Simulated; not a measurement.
**How much do the gradients of Ba₂Cd₃P₄H₂O₁₆ depend on the method?**

Cell: a measured structure from the Crystallography Open Database (COD), ions relaxed with PBE at fixed cell.

Space group P2_1/c (No. 14); a = 8.0920, b = 9.1506, c = 9.8208 Å, β = 100.87°.

```csv
site,Wyckoff,site symmetry,x,y,z
Ba,4e,1,0.0777,0.0203,0.2333
Cd5,2d,-1,0.5000,0.0000,0.5000
Cd7,4e,1,0.6077,0.1392,0.1078
H,4e,1,0.1080,0.1659,0.5817
P15,4e,1,0.3605,0.2977,0.2721
P19,4e,1,0.8566,0.2161,0.4478
O23,4e,1,0.3889,0.1343,0.3100
O27,4e,1,0.1678,0.3264,0.2295
O31,4e,1,0.4354,0.3996,0.3946
O35,4e,1,0.4448,0.3252,0.1448
O39,4e,1,0.8506,0.3777,0.4959
O43,4e,1,0.0478,0.1629,0.4778
O47,4e,1,0.7526,0.1220,0.5301
O51,4e,1,0.8116,0.2019,0.2894
```

One atom of each set is listed.

First run. Method: Kohn–Sham DFT, PBE, plane waves and PAW, scalar-relativistic, 420 eV cutoff, Γ-centred 3×3×3 k-points, Fermi–Dirac smearing 0.02 eV.

```csv
site,V_zz (10²¹ V/m²),η
Ba,-5.16,0.90
Cd5,3.47,0.70
Cd7,8.35,0.75
H,1.71,0.13
P15,-0.29,0.72
P19,2.67,0.18
O23,8.83,0.20
O27,8.48,0.13
O31,8.87,0.89
O35,9.11,0.74
O39,7.84,0.30
O43,10.33,0.86
O47,8.73,0.25
O51,9.07,0.17
```

Second run. The same atoms and settings, except that the functional is r2SCAN and the cutoff is 500 eV.

Q: Given the first result, estimate the second.

A: 

```csv
site,V_zz,η,change of V_zz
Ba,-5.46,0.90,-0.30
Cd5,3.76,0.72,+0.29
Cd7,9.07,0.74,+0.72
H,1.59,0.15,-0.12
P15,-0.35,0.63,-0.06
P19,2.81,0.24,+0.14
O23,8.91,0.18,+0.08
O27,8.63,0.13,+0.15
O31,8.95,0.82,+0.08
O35,9.21,0.66,+0.10
O39,8.15,0.27,+0.31
O43,10.51,0.84,+0.18
O47,8.85,0.25,+0.12
O51,9.13,0.17,+0.06
```

The largest change of V_zz is on Cd7, from 8.35 to 9.07. In per cent, |V_zz| changes by +6 on Ba, +8 to +9 on Cd, -7 on H, +5 on P, +1 to +4 on O (all sites that start above 0.5).

Without spin–orbit coupling (the program notes it for Ba and Cd) the gradients can shift by some per cent, and by up to a factor of two, as the program warns. The entry's hydrogen positions were far off; the other atoms hardly move on relaxation.
For the second run: The largest force is 0.7 eV/Å, so the atoms aren't at the calculated equilibrium and relaxing them would move these values.

Cost: of two timed runs behind this (inputs of 54 atoms), the shorter needed 2 min of wall time and the longer 5.1 min, on 4 threads of Arm Neoverse V2. Launch command: `dft run input.yaml --threads 4 --pin off --max-ram 8192MiB --backend cpu --events-out ev --progress --plain --runs-dir out`. The hosts were shared, and the program was a development build.
